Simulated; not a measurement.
BeSe (wurtzite, P6_3mc) at seven volumes, the unnamed program at the PBEsol level (PAW), shape and atoms relaxed at each. One row is withheld.

| V (Å³/atom) | P (GPa) | gap on the k-mesh (eV) |
|---|---|---|
| 15.357 | ? | ? |
| 15.863 | 5.53 | 2.85 |
| 16.369 | 2.56 | 2.98 |
| 16.875 | 0.00 | 3.09 |
| 17.382 | -2.21 | 3.18 |
| 17.888 | -4.12 | 3.22 |
| 18.394 | -5.77 | 3.23 |

Fit the shown pressures and predict the withheld one.

P = (3/2)B₀(x^(7/2) − x^(5/2))[1 + (3/4)(B′ − 4)(x − 1)] with x = (V₀/V)^(2/3). Least squares on the six rows gives V₀ = 16.875 Å³/atom, B₀ = 79.2 GPa, B′ = 3.90. At V = 15.357, x = 1.0649 and P = 8.97 GPa. The run itself gave 8.97 GPa.

Do the same for the gap.

A parabola in y = ln(V/V₀) gives E_g = 3.10 + (3.0)y + (-17)y² eV; at y = -0.0943 that is 2.66 eV. The run gave 2.71 eV, so this parabola does not carry over to the withheld volume. That alone does not tell whether the band edges move to other bands or points, or the gap merely bends in another way than a parabola.

The start of the workflow was typed in or built on a structure type; neither database checked (COD, Materials Project) lists it. COD files the formula under space group No. 216, so this cell is another polymorph or a model. Its standing as an ambient phase is unchecked. The cell was relaxed with PBEsol under the symmetry of its start; of distortions, only those at the zone centre were tested. Scalar-relativistic: spin–orbit coupling is off unless named, which matters more the heavier the elements.

Potentials: the earlier of the program's two PAW sets. The files were generated under PBE; for other functionals the program regenerates the frozen cores, and for LDA and PBEsol the local potential too.
